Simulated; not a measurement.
Ti (P6/mmm), relaxed and computed with several functionals (plane waves, PAW).

```
functional  a (Å)  c (Å)  V (Å³/atom)
----------  -----  -----  -----------
r²SCAN+D4   4.561  2.820        16.93
r²SCAN      4.569  2.825        17.02
LDA         4.451  2.770        15.84
PBEsol      4.514  2.799        16.47
```

Not the usual ambient phase: Ti, P6/mmm (Ti on 1a, Ti on 2d). All cells were relaxed under the symmetry of their starts (and spin orders); stability against distortions was not tested throughout. Rows with no word on spin ran without spin polarisation.

Potentials: the earlier of the program's two PAW sets. The files were generated under PBE; for other functionals the program regenerates the frozen cores, and for LDA and PBEsol the local potential too.

The program is a plane-wave DFT code.
